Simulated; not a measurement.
## TiBiP3O12 — quadrupolar parameters

The cell is a computed structure from the Materials Project (it need not be an observed phase).

Space group R3c:H (No. 161); a = 8.8019, c = 22.2865 Å, γ = 120.00°.

| site | Wyckoff | site symmetry | x | y | z |
| --- | --- | --- | --- | --- | --- |
| Ti | 6a | 3. | 0.0000 | 0.0000 | 0.1394 |
| Bi | 6a | 3. | 0.0000 | 0.0000 | 0.3544 |
| P | 18b | 1 | 0.0411 | 0.3810 | 0.4143 |
| O11 | 18b | 1 | 0.2207 | 0.1895 | 0.3078 |
| O13 | 18b | 1 | 0.8599 | 0.3659 | 0.4232 |
| O16 | 18b | 1 | 0.0159 | 0.1932 | 0.4135 |
| O19 | 18b | 1 | 0.4717 | 0.3100 | 0.5272 |

One atom of each set is listed; the run and its k-mesh use a cell of 34 atoms with edges of 9.00, 9.00, 9.00 Å.

The numbers come from a DFT calculation (r2SCAN, plane waves and PAW, scalar-relativistic, 500 eV cutoff, Γ-centred 3×3×3 k-points, Fermi–Dirac smearing 0.02 eV).

C_Q = eQV_zz/h, which is 24.18 MHz for Q = 1 b and V_zz = 10²¹ V/m²; η = (V_xx − V_yy)/V_zz.

⁴⁷Ti: I = 5/2, Q = 302.0 mb; ²⁰⁹Bi: I = 9/2, Q = -516.0 mb; ¹⁷O: I = 5/2, Q = -25.58 mb. Q values from Pyykkö, Mol. Phys. 116, 1328 (2018).

| site | atoms | first shell | V_zz (10²¹ V/m²) | η | C_Q (MHz) |
| --- | --- | --- | --- | --- | --- |
| Ti | 2 | 6 O at 1.93–2.03 Å | 0.31 | 0.00 | 2.29 |
| Bi | 2 | 6 O at 2.10 Å | 5.75 | 0.00 | -71.7 |
| P | 6 | 4 O at 1.52–1.56 Å | -2.01 | 0.58 | – |
| O11 | 6 | 1 P at 1.56 Å, 1 Bi at 2.10 Å, angle 144° | 13.25 | 0.47 | -8.19 |
| O13 | 6 | 1 P at 1.55 Å, 1 Ti at 1.93 Å, angle 152° | 10.28 | 0.08 | -6.36 |
| O16 | 6 | 1 P at 1.55 Å, 1 Bi at 2.10 Å, angle 142° | 13.67 | 0.52 | -8.45 |
| O19 | 6 | 1 P at 1.52 Å, 1 Ti at 2.03 Å, angle 162° | 10.62 | 0.08 | -6.57 |

An axis of threefold or higher order runs through Ti and Bi, so V_zz lies along it and η is zero. At O19 V_zz points along the line of its two bonds (within 4°).

P has no stable isotope with a ground-state quadrupole moment in the table, so no C_Q is given.

At this cell the r2SCAN pressure is -5 GPa, so with r2SCAN the cell would shrink if it were relaxed. The entry's cell may itself be off. The largest force is 0.4 eV/Å, so the atoms aren't at the calculated equilibrium and relaxing them would move these values. Spin–orbit coupling is left out, which by the program's warning shifts gradients at and beside Bi by some per cent, and by up to a factor of two. With a gap of 0.6 eV on this mesh, small gradients can still move by 0.1 × 10²¹ V/m² or more as the k-mesh gets denser.

The run took 2.7 min of wall time (2.7 min of CPU time) and 2.4 GiB at its peak, on 1 thread of Arm Neoverse V2 (aarch64; 8 cores open to the job, memory cap 2.5 GiB, no GPU), a shared host with a load of 0.5 a core.
